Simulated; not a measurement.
SiRu in space group P2_13 (No. 198; Ru on 4a, Si on 4a) at seven volumes, plane-wave PAW PBEsol, shape and atoms relaxed at each. One row is withheld.

```tsv
V (Å³/atom)	P (GPa)
11.732	27.82
12.118	16.79
12.505	7.60
12.892	0.00
13.279	-6.25
13.666	?
14.052	-15.74
```

Problem. Fit the shown pressures and predict the withheld one.

Solution. P = (3/2)B₀(x^(7/2) − x^(5/2))[1 + (3/4)(B′ − 4)(x − 1)] with x = (V₀/V)^(2/3). Least squares on the six rows gives V₀ = 12.893 Å³/atom, B₀ = 230 GPa, B′ = 5.30. At V = 13.666, x = 0.9619 and P = -11.48 GPa. The run itself gave -11.46 GPa.

The PBEsol relaxation kept the symmetry of its start. No spin polarisation was allowed.

Potentials: the later of the program's two PAW sets.
